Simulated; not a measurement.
## CsCl-type PaBi

The computed numbers are results of PBEsol, scalar-relativistic (collinear spin) in a plane-wave PAW code at 420 eV, 8×8×8 k-mesh, Gaussian smearing of 0.05 eV; PAW files: the program's generated set soft_2.

```cif
data_structure
_symmetry_space_group_name_H-M 'Pm-3m'
_symmetry_Int_Tables_number 221
_cell_length_a 3.7464
_cell_length_b 3.7464
_cell_length_c 3.7464
_cell_angle_alpha 90.000
_cell_angle_beta 90.000
_cell_angle_gamma 90.000
_cell_volume 52.58
loop_
_atom_site_label
_atom_site_type_symbol
_atom_site_symmetry_multiplicity
_atom_site_Wyckoff_symbol
_atom_site_fract_x
_atom_site_fract_y
_atom_site_fract_z
_atom_site_occupancy
Pa1 Pa 1 a 0.00000 0.00000 0.00000 1
Bi1 Bi 1 b 0.50000 0.50000 0.50000 1
```

This is a trial structure: such lanthanide and actinide compounds mostly take the rock-salt structure.

Magnetic state: non-magnetic, site spin moments none.

The cell above was scaled in volume, its shape and atoms being fixed by the lattice's symmetry. Energies are counted from the cell above.

Cell and atoms are those of this level's equilibrium.

| V (Å³/atom) | ΔE (meV/atom) | P (GPa) |
| --- | --- | --- |
| 25.24 | 13.8 | 4.4 |
| 25.77 | 3.3 | 2.1 |
| 26.29 | 0.0 | 0.0 |
| 26.82 | 3.2 | -1.9 |
| 27.34 | 12.2 | -3.6 |

Problem. What do the points give for the equilibrium volume, the bulk modulus and its pressure derivative (third-order Birch–Murnaghan)?

Solution. V0 = 26.28 Å³/atom, B0 = 99 GPa, B0′ = 4.7.

B0·V0 = 99.0 GPa × 26.28 Å³ = 16.24 eV/atom sets the scale: near the minimum ΔE ≈ ½ B0 V0 x², with x = V/V0 − 1, and a pressure of 1.0 GPa squeezes the volume by about 1 %. At the ends of the curve: x = −4.0 % predicts 12.8 meV/atom and the run gives 13.8; x = +4.0 % predicts 13.2 meV/atom and the run gives 12.2. Compression costs more and expansion less than the parabola says, since the crystal stiffens as it shrinks; B0′ measures that.

Spin–orbit coupling, which matters for such heavy elements, is left out. The starting moments died out; a magnetic state reached from other starts isn't excluded. The run is a metal.

Run times: 5 of the runs behind this (inputs of 2 atoms) took 2.5 to 3.2 s of wall time each (median 2.8 s), on 4 threads (processor not recorded). The program was a development build.
